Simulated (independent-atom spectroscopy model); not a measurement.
## K₃B₆BrO₁₀: microprobe k-ratios

Material: K₃B₆BrO₁₀, density 2.568 g/cm³ (from a DFT-relaxed cell). k-ratios are calculated against notional pure-element standards by Monte Carlo with 8000 tracks; absorption is included, secondary fluorescence is not, and H to Be give no line. Absorption of lines under 1 keV comes from tables that are poor there, so their k-ratios are uncertain by tens of per cent; lines near an edge of the matrix are ill-defined too.

Input settings:

```yaml
task: "epma"
elements: ["K", "B", "Br", "O"]
counts: [3, 6, 1, 10]
density: 2.568   # g/cm^3
beam_energy: 20.0   # keV
take_off_angle: 40   # deg
```

Beam 20 keV at normal incidence, take-off angle 40°.

```
 line  mass share (%)  k-ratio  k / mass fraction  escaping fraction  mean depth (nm)
 K Kα            27.8    0.249               0.90               0.88             1100
 B Kα            15.4   0.0413               0.27               0.04             1300
Br Lα            18.9    0.139               0.73               0.58             1200
 O Kα            37.9   0.0753               0.20               0.10             1300
```

Run: 0.75 s of CPU time on 1 thread of Intel(R) Xeon(R) Processor @ 2.60GHz (shared host), peak memory 0.87 GiB. The time includes the standards where they had not yet been cached.
